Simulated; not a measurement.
A starting guess for SnO$_{2}$:

```
CELL_PARAMETERS angstrom
      4.91886     0.00000     0.00000
      0.00000     4.91886     0.00000
      0.00000     0.00000     3.16777
ATOMIC_POSITIONS crystal
  Sn 0.00000 0.00000 0.00000
  Sn 0.50000 0.50000 0.50000
  O  0.30496 0.30496 0.00000
  O  0.80496 0.19504 0.50000
  O  0.19504 0.80496 0.50000
  O  0.69504 0.69504 0.00000
```

**Question.** What pressure and largest force component does DFT-r²SCAN with PAW potentials find here?

**Answer.** -9.1 GPa and 0.21 eV/Å.

**Question.** Cell and atoms are relaxed under the start's symmetry. What changes?

**Answer.** The volume shrinks by 5.4 % and the energy changes by -28 meV/atom; space group P4_2/mnm. Structure at the end of this first relaxation, on a coarse k-mesh:
```
CELL_PARAMETERS angstrom
      4.75978     0.00000     0.00000
      0.00000     4.75978     0.00000
      0.00000     0.00000     3.20049
ATOMIC_POSITIONS crystal
  Sn 0.00000 0.00000 0.00000
  Sn 0.50000 0.50000 0.50000
  O  0.30590 0.30590 0.00000
  O  0.80590 0.19410 0.50000
  O  0.19410 0.80590 0.50000
  O  0.69410 0.69410 0.00000
```

The r²SCAN relaxation kept the symmetry of its start. Scalar-relativistic: spin–orbit coupling is off unless named, which matters more the heavier the elements.

Potentials: the later of the program's two PAW sets.
